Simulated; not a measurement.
Input:

TeMo:
```cif
data_Mo2Te2
_chemical_formula_sum 'Te2 Mo2'
_space_group_name_H-M_alt 'P 1'
_space_group_IT_number 1
_cell_length_a 4.40543
_cell_length_b 4.40543
_cell_length_c 5.15713
_cell_angle_alpha 90.000
_cell_angle_beta 90.000
_cell_angle_gamma 120.000
loop_
_space_group_symop_operation_xyz
  'x, y, z'
loop_
_atom_site_label
_atom_site_type_symbol
_atom_site_fract_x
_atom_site_fract_y
_atom_site_fract_z
_atom_site_occupancy
Te1 Te 0.33333 0.66667 0.25000 1
Te2 Te 0.66667 0.33333 0.75000 1
Mo1 Mo 0.00000 0.00000 0.00000 1
Mo2 Mo 0.00000 0.00000 0.50000 1
```

This is the PBE-relaxed structure.

**Question.** All from plane-wave PAW PBE, unless another level is named. Estimate the electronic character.

**Answer.** metallic (no gap).

**Question.** And the density of states at the Fermi level?

**Answer.** 0.88 states/eV per atom (mean over ±0.08 eV).

**Question.** Predict the formation energy from the elements (no fitted shifts).

**Answer.** 0.24 eV/atom.

**Question.** What about the gap with spin–orbit coupling?

**Answer.** none (metallic).

Space group P6_3/mmc (NiAs type). The first step of the workflow began from a Materials Project structure, measured or hypothetical; the Crystallography Open Database copy checked does not list it. Its standing as an ambient phase is unchecked. The cell was relaxed with PBE under the symmetry of its start; whether a distortion lowers the energy is not shown. No spin polarisation was allowed. Its formation energy is positive at this level, so the cell may be metastable or incomplete. The references are the lowest solids computed at this level, not always the standard phases. Spin–orbit coupling is left out wherever it is not named.

Potentials: the later of the program's two PAW sets.
